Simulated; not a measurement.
Relaxed candidate structures of Ge₃N₄:

A. P-4 (No. 81), tP7; a = 4.984 Å, b = 4.984 Å, c = 3.025 Å, α = 90.00°, β = 90.00°, γ = 90.00°; Ge 2g (0.000, 0.500, 0.201); Ge 1b (0.000, 0.000, 0.500); N 4h (0.292, 0.180, 0.265)

B. Fd-3m, origin choice 1 (No. 227), cF56; a = 8.231 Å, b = 8.231 Å, c = 8.231 Å, α = 90.00°, β = 90.00°, γ = 90.00°; Ge 16c (0.125, 0.125, 0.125); Ge 8b (0.500, 0.500, 0.500); N 32e (0.367, 0.367, 0.367)

C. P31m (No. 157), hP7; a = b = 5.518 Å, c = 3.588 Å, α = β = 90.00°, γ = 120.00°; Ge 2b (0.333, 0.667, 0.991); Ge 1a (0.000, 0.000, 0.870); N 3c (0.369, 0.369, 0.860); N 1a (0.000, 0.000, 0.373)

Put the candidates in order of energy per atom, lowest first, for PBEsol (plane waves to 420 eV, PAW, scalar-relativistic).

B (reference), A (+402 meV/atom), C (+0.73 eV/atom)

Which candidates are metallic at this level, and what gaps do the others have?

No gap: C. A: 1.07 eV (no spin-orbit coupling); B: 2.14 eV (no spin-orbit coupling).

The lowest structure calculated, P6₃/m, hP14, is not among these; it lies 0.05 eV/atom below the lowest of them. Probably no minimum, since a slightly shaken restart fell lower: P31m, hP7 (by 0.54 eV/atom, to Cm). Each run could gain symmetry but not lose that of its start, so entries can be saddle points. All of these are generated cells (placed on structure types, drawn at random, substituted or restacked) that were not matched to a known phase here. Energies are at zero temperature and pressure, without zero-point motion. No spin polarisation in the result. Gaps of cells over 8 atoms come from the SCF mesh and high-symmetry points alone.
